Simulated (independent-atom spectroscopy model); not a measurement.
# YSn₂: photoelectron survey

Material: YSn₂, density 6.85 g/cm³ (from a DFT-relaxed cell). Peak areas are calculated for a homogeneous solid (computed cross sections, dipole angular factors, TPP-2M paths, tabulated binding energies of the elements, no chemical shifts). The TPP-2M gap parameter is set to 0, which shortens the paths if the solid is an insulator. Listed are full shells bound by more than 14 eV, with kinetic energy above 150 eV and area above 1 % of the strongest (a doublet is listed only if both partners pass the cuts on binding and kinetic energy, and then whole if its stronger partner passes 1 %); Auger lines and the 2s levels of N, O and F are left out, and shallow levels are bands in real solids.

Conditions: photon energy 1486.7 eV, 54.7° between source and analyser.

Peaks as binding energy (eV) (assignment, relative intensity): 23.1 (Y 4p3/2, 2.7), 23.9 (Sn 4d5/2, 14.5), 24.4 (Y 4p1/2, 1.4), 24.9 (Sn 4d3/2, 10.1), 43.8 (Y 4s, 1.5), 83.6 (Sn 4p, 23.6), 137.1 (Sn 4s, 6.9), 155.8 (Y 3d5/2, 15.0), 157.7 (Y 3d3/2, 10.3), 298.8 (Y 3p3/2, 18.6), 310.6 (Y 3p1/2, 9.5), 392.0 (Y 3s, 7.4), 484.9 (Sn 3d5/2, 100.0), 493.2 (Sn 3d3/2, 68.7), 714.6 (Sn 3p3/2, 53.7), 756.5 (Sn 3p1/2, 25.2), 884.7 (Sn 3s, 15.9).
